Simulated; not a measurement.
**ThSi3 in the AuCu3-type structure**

Level of theory: DFT, PBE, scalar-relativistic, no spin polarisation; plane waves to 420 eV with PAW datasets, 8×8×8 k-mesh, Gaussian smearing of 0.05 eV. The datasets are the program's generated set soft_2.

```yaml
crystal:
  lattice:
    - [4.25072, 0.00000, 0.00000]
    - [0.00000, 4.25072, 0.00000]
    - [0.00000, 0.00000, 4.25072]
  atoms:
    - { symbol: Th, position: [0.00000, 0.00000, 0.00000] }
    - { symbol: Si, position: [0.00000, 0.50000, 0.50000] }
    - { symbol: Si, position: [0.50000, 0.50000, 0.00000] }
    - { symbol: Si, position: [0.50000, 0.00000, 0.50000] }
```

The structure was built from a prototype; whether the compound forms in it isn't claimed.

The run above is the reference. The same cell was run again with other input settings; several of them aren't fit for production, so the rows show the settings' effect and aren't properties of the material.

```tsv
keys changed	outcome	ΔE (meV/atom)	P (GPa)	gap on the mesh (eV)	cell moment (μB)	largest force component (eV/Å)	SCF iterations	rough core-seconds	new warnings
none (reference)	converged	0.0	0.0	metal	–	0.000	–	–	–
kpoints.mp_grid.shift: [0.5, 0.5, 0.5]; basis.xc_grid: 1; basis.ecutwfc: 420 → "14.7 Ry"	converged	626.3	1.3	metal	–	0.000	6	1.6	cutoff below recommended; model core unresolved on the dense grid
basis.ecutwfc: 420 → "33.1 Ry"; scf.algorithm: "density_mixing"; kpoints.mp_grid.shift: [0.5, 0.5, 0.5]	converged	2.9	0.3	metal	–	0.000	6	3	–
basis.xc_grid: 3; basis.ecutwfc: 420 → "800 eV"	converged	-0.6	0.0	metal	–	0.000	6	15	–
scf.convergence.dr2_threshold: 1e-06	converged	0.0	0.0	metal	–	0.000	6	5	force scf threshold loose; stress scf threshold loose
accuracy: "high"; scf.eigensolver.kind: "davidson"	converged	0.0	0.0	metal	–	0.000	9	7	–
```

These changes also left energy (to 0.1 meV/atom), pressure, gap, moment and forces as in the reference: scf.mixing.algorithm: "msr1"; scf.mixing.beta: 0.05; scf.mixing.ndim: 4; scf.eigensolver.kind: "davidson"; basis.precision: "f64".

ΔE is the energy with the smearing extrapolated to zero. It is left out where the change alters the Hamiltonian or the spin treatment. The varied runs start from atomic densities (corrected by the program's trained start where that serves), with the default search for lower states unless a row changes it.

(1) What happens with these changes: crystal.symmetry: {"detect": false}; scf.occupations.method: "gaussian" → "fermi_dirac"; basis.xc_grid: 4?

(2) What happens with these changes: hamiltonian.dispersion: "d3bj"?

Answers:

(1) outcome converged, ΔE (meV/atom) 0.2, P (GPa) 0.1, gap on the mesh (eV) metal, largest force component (eV/Å) 0.000, SCF iterations 6, rough core-seconds 50.

(2) outcome converged, P (GPa) -3.8, gap on the mesh (eV) metal, largest force component (eV/Å) 0.000, SCF iterations 6, rough core-seconds 6.

The pair part of a dispersion correction pulls inward (a three-body part mostly pushes out), and in metals and ionic crystals with large ions it often overbinds.

1 further run (cut off, refused for memory, with changed atoms or starts, or in doubt) is left out.

Of the reference: Scalar-relativistic only: spin–orbit splittings of the heavy atoms' levels are missing.

Hardware for the timed runs behind this: 2 threads of Arm Neoverse N1. The hosts were shared with other jobs. The program was a development build.
